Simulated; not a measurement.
hypothetical PdGe (rock salt)

```
CELL_PARAMETERS angstrom
      0.00000     2.56412     2.56412
      2.56412     0.00000     2.56412
      2.56412     2.56412     0.00000
ATOMIC_POSITIONS crystal
  Ge 0.00000 0.00000 0.00000
  Pd 0.50000 0.50000 0.50000
```

The slice is a {100} plane (indices of the conventional cell) through the point (0.000, 0.000, 0.000) (fractional), spanned by u = [100] and v = [0 1 -1] in vectors of this cell: u (3.63 Å) and v (3.63 Å, at 90° to u). It covers one period; positions are fractions (u, v).

All values below come from PBEsol (plane waves to 420 eV, PAW, scalar-relativistic). k mesh 16×16×16. Near the nuclei the fields are pseudised (PAW); where an atom keeps semicore shells as valence, they peak there. PdGe is run without spin polarisation. PdGe was placed on the rocksalt prototype; in this space group it isn't among the measured cells at hand, so it is a hypothetical phase, unless it forms under other conditions; the measured ambient cells at hand have space group No. 62. PdGe was relaxed with its symmetry unable to fall.

Three fields on this plane, each scaled to ten steps between its own extremes (0 low, 9 high; the total valence density on a logarithmic scale, the potential cut 8 eV below its top; x marks points blanked near nuclei; v = 0 in the bottom row):

Map A
```
|xxxxxxxxx898631000136898xxxxxxxx|
|xxxxxxxxx898531000135898xxxxxxxx|
|xxxxxxxxx997531000135799xxxxxxxx|
|xxxxxxxx99864211011246899xxxxxxx|
|xxxxxxxx99753211111235799xxxxxxx|
|xxxxxxx9986321111111236899xxxxxx|
|xxxxxx998642223444322246899xxxxx|
|xxxx999864223xxxxxxx322468999xxx|
|88899986422xxxxxxxxxxx2246899988|
|9999876422xxxxxxxxxxxxx224678999|
|888765322xxxxxxxxxxxxxxx22356788|
|665543223xxxxxxxxxxxxxxx32234556|
|33332212xxxxxxxxxxxxxxxxx2122333|
|11111113xxxxxxxxxxxxxxxxx3111111|
|00001114xxxxxxxxxxxxxxxxx4111000|
|00000114xxxxxxxxxxxxxxxxx4110000|
|00001114xxxxxxxxxxxxxxxxx4111000|
|11111113xxxxxxxxxxxxxxxxx3111111|
|33332212xxxxxxxxxxxxxxxxx2122333|
|665543223xxxxxxxxxxxxxxx32234556|
|888765322xxxxxxxxxxxxxxx22356788|
|9999876422xxxxxxxxxxxxx224678999|
|88899986422xxxxxxxxxxx2246899988|
|xxxx999864223xxxxxxx322468999xxx|
|xxxxxx998642223444322246899xxxxx|
|xxxxxxx9986321111111236899xxxxxx|
|xxxxxxxx99753211111235799xxxxxxx|
|xxxxxxxx99864211011246899xxxxxxx|
|xxxxxxxxx997531000135799xxxxxxxx|
|xxxxxxxxx898531000135898xxxxxxxx|
|xxxxxxxxx898631000136898xxxxxxxx|
|xxxxxxxxx898631000136898xxxxxxxx|
```

Map B
```
|xxxxxxxxx035789999987530xxxxxxxx|
|xxxxxxxxx035789999987530xxxxxxxx|
|xxxxxxxxx035788888887530xxxxxxxx|
|xxxxxxxx01456777777765410xxxxxxx|
|xxxxxxxx02456666666665420xxxxxxx|
|xxxxxxx0134444333334444310xxxxxx|
|xxxxxx012332200000002233210xxxxx|
|xxxx001232100xxxxxxx001232100xxx|
|00001233210xxxxxxxxxxx0123321000|
|2333444310xxxxxxxxxxxxx013444333|
|555555430xxxxxxxxxxxxxxx03455555|
|777766420xxxxxxxxxxxxxxx02466777|
|88887640xxxxxxxxxxxxxxxxx0467888|
|99987640xxxxxxxxxxxxxxxxx0467899|
|99987630xxxxxxxxxxxxxxxxx0367899|
|99987630xxxxxxxxxxxxxxxxx0367899|
|99987630xxxxxxxxxxxxxxxxx0367899|
|99987640xxxxxxxxxxxxxxxxx0467899|
|88887640xxxxxxxxxxxxxxxxx0467888|
|777766420xxxxxxxxxxxxxxx02466777|
|555555430xxxxxxxxxxxxxxx03455555|
|2333444310xxxxxxxxxxxxx013444333|
|00001233210xxxxxxxxxxx0123321000|
|xxxx001232100xxxxxxx001232100xxx|
|xxxxxx012332200000002233210xxxxx|
|xxxxxxx0134444333334444310xxxxxx|
|xxxxxxxx02456666666665420xxxxxxx|
|xxxxxxxx01456777777765410xxxxxxx|
|xxxxxxxxx035788888887530xxxxxxxx|
|xxxxxxxxx035789999987530xxxxxxxx|
|xxxxxxxxx035789999987530xxxxxxxx|
|xxxxxxxxx035789999987530xxxxxxxx|
```

Map C
```
|xxxxxxxxx643210000012346xxxxxxxx|
|xxxxxxxxx643211000112346xxxxxxxx|
|xxxxxxxxx643221111122346xxxxxxxx|
|xxxxxxxx75443332223334457xxxxxxx|
|xxxxxxxx65544444444444556xxxxxxx|
|xxxxxxx7665556666666555667xxxxxx|
|xxxxxx766667789999987766667xxxxx|
|xxxx766667789xxxxxxx987766667xxx|
|66665566789xxxxxxxxxxx9876655666|
|4444455679xxxxxxxxxxxxx976554444|
|333344578xxxxxxxxxxxxxxx87544333|
|222334579xxxxxxxxxxxxxxx97543322|
|11123468xxxxxxxxxxxxxxxxx8643211|
|00113469xxxxxxxxxxxxxxxxx9643110|
|00012469xxxxxxxxxxxxxxxxx9642100|
|00012469xxxxxxxxxxxxxxxxx9642100|
|00012469xxxxxxxxxxxxxxxxx9642100|
|00113469xxxxxxxxxxxxxxxxx9643110|
|11123468xxxxxxxxxxxxxxxxx8643211|
|222334579xxxxxxxxxxxxxxx97543322|
|333344578xxxxxxxxxxxxxxx87544333|
|4444455679xxxxxxxxxxxxx976554444|
|66665566789xxxxxxxxxxx9876655666|
|xxxx766667789xxxxxxx987766667xxx|
|xxxxxx766667789999987766667xxxxx|
|xxxxxxx7665556666666555667xxxxxx|
|xxxxxxxx65544444444444556xxxxxxx|
|xxxxxxxx75443332223334457xxxxxxx|
|xxxxxxxxx643221111122346xxxxxxxx|
|xxxxxxxxx643211000112346xxxxxxxx|
|xxxxxxxxx643210000012346xxxxxxxx|
|xxxxxxxxx643210000012346xxxxxxxx|
```

### Question
Assign the maps to these fields: electron localisation function (ELF); valence electron density; electrostatic potential energy of an electron, from the cell's mean.

### Answer
A is the electron localisation function (ELF); B is the electrostatic potential energy of an electron, from the cell's mean; C is the valence electron density.
